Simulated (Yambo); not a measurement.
Material: a free-standing CdCl2 monolayer (symmetry P-3m1, slab cell 15.9 Å high) under biaxial strain of -1.5 % in the plane; a = b = 3.7584 Å, c = 15.9000 Å, α = β = 90.00°, γ = 120.00° (3 atoms in the cell). The PBEsol cell relaxed from Materials Project entry mp-22881 was given a biaxial strain of -1.5 % in the plane, and the atoms were relaxed again, with the Coulomb interaction truncated along z.

With norm-conserving PBEsol (Quantum ESPRESSO, 102 Ry, no spin-orbit coupling), the gap between the mesh's edge points (Γ → Γ) is 4.024 eV.

Task: Estimate the G0W0 gap between the same points from Yambo (6×6×1 Γ-centred k mesh, bands 5 to 101 and a 6 Ry block in the screening, 101 bands in G with the Bruneval-Gonze terminator, plasmon pole fitted at 27.2 eV, slab-truncated Coulomb interaction, stochastic integration of W near q = 0).

Result: The correction is 3.028 eV, giving 7.052 eV, 1.8 times the PBEsol value.  Convergence of the G0W0 settings was not tested. Spin-orbit splittings are left out.

This is a model layer cut from the bulk structure; whether it is stable on its own was not checked.
